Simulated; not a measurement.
RbNdSe2:
```xyz
4
Lattice="2.1846 1.2613 7.9306 -2.1846 1.2613 7.9306 0.0000 -2.5225 7.9306" Properties=species:S:1:pos:R:3 pbc="T T T"
Se     0.0000     0.0000     5.5445
Se     0.0000     0.0000    18.2473
Nd     0.0000     0.0000    11.8959
Rb     0.0000     0.0000     0.0000
```
Starting moments (μB, in the order of the atoms Se Se Nd Rb): -0.1 -0.1 3.1 0.0.

Relaxed with r²SCAN.

Question: Which orbitals make up the states near the band edges in DFT-r²SCAN with PAW potentials?

Answer: Top 1 eV of the valence band: Se 4p 56 %, Nd 4f 38 %. Bottom 1 eV of the conduction band: Nd 4f 93 %. Projections are on Löwdin-orthogonalised atomic valence shells; empty p or d shells of many metals are not among them.

Question: Tabulate the density of states.

Answer: States/eV per cell of 4 atoms, in 0.25 eV bins, energy from the valence-band maximum.

```csv
E (eV),total,Nd 4f,Se 4p,Nd 5d
-7.88,0.00,0.00,0.00,0.00
-7.63,0.00,0.00,0.00,0.00
-7.38,0.00,0.00,0.00,0.00
-7.13,0.00,0.00,0.00,0.00
-6.88,0.00,0.00,0.00,0.00
-6.63,0.00,0.00,0.00,0.00
-6.38,0.00,0.00,0.00,0.00
-6.13,0.00,0.00,0.00,0.00
-5.88,0.00,0.00,0.00,0.00
-5.63,0.00,0.00,0.00,0.00
-5.38,0.00,0.00,0.00,0.00
-5.13,0.00,0.00,0.00,0.00
-4.88,0.00,0.00,0.00,0.00
-4.63,0.00,0.00,0.00,0.00
-4.38,0.00,0.00,0.00,0.00
-4.13,0.00,0.00,0.00,0.00
-3.88,0.00,0.00,0.00,0.00
-3.63,0.00,0.00,0.00,0.00
-3.38,0.00,0.00,0.00,0.00
-3.13,0.00,0.00,0.00,0.00
-2.88,0.00,0.00,0.00,0.00
-2.63,0.00,0.00,0.00,0.00
-2.38,0.89,0.00,0.58,0.17
-2.13,3.58,0.04,2.45,0.59
-1.88,3.71,0.06,2.65,0.51
-1.63,5.65,0.07,4.22,0.90
-1.38,6.56,0.45,4.65,1.22
-1.13,9.58,1.27,6.60,1.43
-0.88,7.59,2.75,4.08,0.54
-0.63,10.41,5.92,3.86,0.37
-0.38,8.74,2.10,6.12,0.25
-0.13,3.29,0.55,2.62,0.04
0.12,0.00,0.00,0.00,0.00
0.37,0.00,0.00,0.00,0.00
0.62,0.00,0.00,0.00,0.00
0.87,0.00,0.00,0.00,0.00
1.12,0.00,0.00,0.00,0.00
1.37,0.00,0.00,0.00,0.00
1.62,9.17,8.63,0.31,0.14
1.87,2.79,2.34,0.33,0.06
2.12,0.04,0.03,0.01,0.00
2.37,3.75,3.68,0.02,0.03
2.62,0.28,0.25,0.00,0.02
2.87,4.99,4.16,0.06,0.60
3.12,11.17,9.82,0.25,0.85
3.37,2.76,1.19,0.21,1.11
3.62,3.14,0.63,0.22,1.96
3.87,2.41,0.80,0.11,1.26
4.12,11.23,9.18,0.26,1.31
4.37,3.19,1.06,0.25,1.39
4.62,3.08,0.30,0.29,1.75
4.87,3.16,0.11,0.31,1.92
5.12,4.99,0.10,0.39,3.41
```

Space group R-3m. The workflow started from an entry of the Crystallography Open Database (COD, 153 K). Whether it is the stable phase at ambient conditions was not checked. Symmetry was held in the r²SCAN relaxation; whether a distortion lowers the energy is not shown. Spin order of the final state: ferromagnetic, the only order run, not a proven ground state. The cell computed holds one magnetic atom, so no antiferromagnetic order was within reach. The 4f shell is in the valence, and the state reached may lie above the lowest one. Other orbital occupations within this spin state were not tried. No Hubbard U is applied. Scalar-relativistic: spin–orbit coupling is off unless named, which matters more the heavier the elements.

Potentials: the later of the program's two PAW sets.
